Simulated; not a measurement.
CaHBr, vacancy hop by nudged elastic band

Run with:

```bash
dft run input.yaml --threads 4 --pin off --max-ram 8192MiB --backend cpu --events-out ev --progress --plain --runs-dir out
```

Input:

```yaml
crystal:
  lattice:
    - [7.729052, 0.0, 0.0]
    - [0.0, 7.729052, 0.0]
    - [0.0, 0.0, 7.924381]
  atoms:
    - { symbol: Ca, position: [0.00028321, 0.24880258, 0.14040696] }
    - { symbol: Ca, position: [0.25176032, 5.34e-05, 0.85694396] }
    - { symbol: H, position: [0.00146081, -0.00017654, 0.00108971] }
    - { symbol: H, position: [0.24978417, 0.24890136, 0.00276013] }
    - { symbol: Br, position: [-0.00454601, 0.24704026, 0.66815918] }
    - { symbol: Ca, position: [0.00022478, 0.74667207, 0.14357078] }
    - { symbol: Ca, position: [0.24650208, 0.50076283, 0.86272122] }
    - { symbol: H, position: [0.00123482, 0.49997437, -0.00335585] }
    - { symbol: H, position: [0.25233946, 0.75577789, 0.00200658] }
    - { symbol: Br, position: [-0.00210099, 0.74698199, 0.66838826] }
    - { symbol: Br, position: [0.24882973, 0.49919755, 0.33186148] }
    - { symbol: Ca, position: [0.50177629, 0.2509656, 0.13810883] }
    - { symbol: Ca, position: [0.74715598, -0.00102619, 0.85928511] }
    - { symbol: H, position: [0.50048532, 0.00557471, -0.00457089] }
    - { symbol: H, position: [0.75135469, 0.24958022, -0.00040862] }
    - { symbol: Br, position: [0.50341511, 0.25334526, 0.67102764] }
    - { symbol: Br, position: [0.75137972, -0.00063924, 0.3359328] }
    - { symbol: Ca, position: [0.50054837, 0.7509952, 0.14110873] }
    - { symbol: Ca, position: [0.74746301, 0.5009093, 0.85555179] }
    - { symbol: H, position: [0.50193207, 0.50005721, 0.0009021] }
    - { symbol: H, position: [0.75185371, 0.75048512, -0.00119448] }
    - { symbol: Br, position: [0.49973787, 0.74881677, 0.67074061] }
    - { symbol: Br, position: [0.75117767, 0.49860125, 0.33371214] }
kpoints:
  mp_grid: { grid: [2, 2, 2] }
magnetization:
  spin_polarized: false
scf:
  occupations: { method: fermi_dirac, width: 0.1 }
hamiltonian:
  pseudopotentials: { kind: paw }
  xc: pbe
basis:
  ecutwfc: 420
neb:
  images: 3
  relax_end_points: true
  climbing: true
  f_tol: 0.05
  max_iterations: 40
  order_check: false
  final_atoms:
    - { symbol: Ca, position: [0.00028321, 0.24880258, 0.14040696] }
    - { symbol: Ca, position: [0.25176032, 5.34e-05, 0.85694396] }
    - { symbol: H, position: [0.00146081, -0.00017654, 0.00108971] }
    - { symbol: H, position: [0.24978417, 0.24890136, 0.00276013] }
    - { symbol: Br, position: [-0.00454601, 0.24704026, 0.66815918] }
    - { symbol: Ca, position: [0.00022478, 0.74667207, 0.14357078] }
    - { symbol: Ca, position: [0.24650208, 0.50076283, 0.86272122] }
    - { symbol: H, position: [0.00123482, 0.49997437, -0.00335585] }
    - { symbol: H, position: [0.25233946, 0.75577789, 0.00200658] }
    - { symbol: Br, position: [-0.00210099, 0.74698199, 0.66838826] }
    - { symbol: Br, position: [0.25182612, 0.99476856, 0.32596986] }
    - { symbol: Ca, position: [0.50177629, 0.2509656, 0.13810883] }
    - { symbol: Ca, position: [0.74715598, -0.00102619, 0.85928511] }
    - { symbol: H, position: [0.50048532, 0.00557471, -0.00457089] }
    - { symbol: H, position: [0.75135469, 0.24958022, -0.00040862] }
    - { symbol: Br, position: [0.50341511, 0.25334526, 0.67102764] }
    - { symbol: Br, position: [0.75137972, -0.00063924, 0.3359328] }
    - { symbol: Ca, position: [0.50054837, 0.7509952, 0.14110873] }
    - { symbol: Ca, position: [0.74746301, 0.5009093, 0.85555179] }
    - { symbol: H, position: [0.50193207, 0.50005721, 0.0009021] }
    - { symbol: H, position: [0.75185371, 0.75048512, -0.00119448] }
    - { symbol: Br, position: [0.49973787, 0.74881677, 0.67074061] }
    - { symbol: Br, position: [0.75117767, 0.49860125, 0.33371214] }
```

Origin of the cell: a database entry, scaled a little.

The cell is 2×2×1 cells of CaHBr with one Br taken out; atom 11 (Br) hops into the empty site, 3.83 Å away before the end points are relaxed. All atoms were shaken by about 0.02 Å first.

Output (shortened):

```
SCF iter   1: F=—  HF=-34171.885322 eV  Δρ=3.48e-3  dr2=2.74e-1
SCF iter   2: F=—  HF=-34171.835008 eV  Δρ=2.41e-3  dr2=9.57e-2  defer=9
SCF iter   3: F=—  HF=-34171.849474 eV  Δρ=2.19e-3  dr2=1.03e-1  defer=8
[… 6 lines left out …]
SCF iter  10: F=—  HF=-34171.829357 eV  Δρ=1.04e-5  dr2=1.39e-6  defer=4
SCF iter  11: F=—  HF=-34171.829357 eV  Δρ=5.67e-6  dr2=3.60e-7  defer=4
SCF iter  12: F=-34171.829357 eV  HF=-34171.829357 eV  Δρ=2.87e-6  dr2=8.56e-8
NEB iter   1: max|band force component| = 4.393e0 eV/Å  barrier→ = 2.5328 eV  barrier← = 2.5328 eV  Δτ_max = 0.2000 Å  (65 SCF iters)
NEB iter   2: max|band force component| = 1.050e0 eV/Å  barrier→ = 1.5159 eV  barrier← = 1.5159 eV  Δτ_max = 0.1938 Å  (32 SCF iters)
NEB iter   3: max|band force component| = 4.060e-1 eV/Å  barrier→ = 1.2479 eV  barrier← = 1.2478 eV  CI = image 2  Δτ_max = 0.0654 Å  (34 SCF iters)
NEB iter   4: max|band force component| = 1.377e-1 eV/Å  barrier→ = 1.1951 eV  barrier← = 1.1951 eV  CI = image 2  Δτ_max = 0.0263 Å  (27 SCF iters)
NEB iter   5: max|band force component| = 4.038e-2 eV/Å  barrier→ = 1.1821 eV  barrier← = 1.1821 eV  CI = image 2  Δτ_max = 0.0000 Å  (25 SCF iters)
--- NEB band (5 images, 5 band iterations, 183 SCF iterations, 72 more in tests of the images' electronic states and relaxations of end points) ---
  forward barrier  = 1.182133 eV
  backward barrier = 1.182130 eV
  lagrangian_above_aufbau_ev (what the smearing adds, to first order; not taken off the barriers): saddle image -0.091086 eV, end points -0.080011 and -0.079976 eV
  climbing image's point = of an order that was not read
  energies are F+E_penalty+E_count in eV, relative to image 0
  image     s (Å)  Δ vs image 0  max|band force component| (eV/Å)
      0    0.0000      0.000000                                 —
      1    1.0159      0.554644                          3.399e-2
  *   2    2.0317      1.182133                          4.038e-2
      3    3.0475      0.554725                          3.401e-2
      4    4.0633      0.000003                                 —
```

The converged band:

```
image  path over all atoms (Å)  ΔF (eV)  Br x     y  z (Å)
    0                     0.00    0.000  1.93  3.87   2.60
    1                     1.02    0.555  1.93  4.79   2.82
    2                     2.03    1.182  1.93  5.80   2.95
    3                     3.05    0.555  1.93  6.80   2.82
    4                     4.06    0.000  1.93  7.73   2.59
```

Highest image (2), forces in eV/Å:

```xyz
23
Lattice="7.729 0.000 0.000 0.000 7.729 0.000 0.000 0.000 7.924" Properties=species:S:1:pos:R:3:forces:R:3 pbc="T T T" image=2
Ca   -0.075    1.932    1.273   -0.014    0.000    0.029
Ca    1.934    0.034    6.670    0.000    0.000   -0.002
H     0.013    0.079    0.002   -0.006    0.014    0.002
H     1.934    1.932    0.176    0.000    0.000   -0.040
Br    0.068    1.932    5.217    0.009    0.000   -0.004
Ca   -0.055    5.797    1.042    0.008    0.000    0.002
Ca    1.934    3.830    6.670    0.000    0.000   -0.002
H     0.013    3.785    0.002   -0.006   -0.014    0.002
H     1.934    5.797   -0.075    0.000    0.000   -0.014
Br   -0.061    5.797    5.542    0.005    0.000    0.003
Br    1.934    5.797    2.947    0.000    0.000    0.001
Ca    3.944    1.932    1.273    0.014    0.000    0.029
Ca    5.799    0.043    6.588    0.000   -0.001    0.013
H     3.855    0.079    0.002    0.006    0.014    0.002
H     5.799    1.932   -0.051    0.000    0.000   -0.008
Br    3.800    1.932    5.217   -0.009    0.000   -0.004
Br    5.799   -0.028    2.602    0.000    0.016   -0.013
Ca    3.923    5.797    1.042   -0.008    0.000    0.002
Ca    5.799    3.821    6.588    0.000    0.001    0.013
H     3.855    3.785    0.002    0.006   -0.014    0.002
H     5.799    5.797   -0.080    0.000    0.000   -0.003
Br    3.929    5.797    5.542   -0.004    0.000    0.003
Br    5.799    3.892    2.602    0.000   -0.016   -0.013
```

Barrier of this path: 1.18 eV forwards, 1.18 eV backwards, after 5 band iterations.

Caveats: no moments, though an odd count or open d shells may carry them; the k mesh is coarse if the cell is a metal; a small cell with a neutral vacancy and no spin, whose shape can make like sites unlike; the cell is held at a rescaled volume, and strain moves barriers; the hop was drawn among near neighbours and need not be the easiest path; few images and a loose tolerance, and neither the top nor the ends were tested for their order.

It ran for 2.9 min on 4 threads of Arm Neoverse V2, on a shared host, peak memory 2 GiB, from the program's own first density.
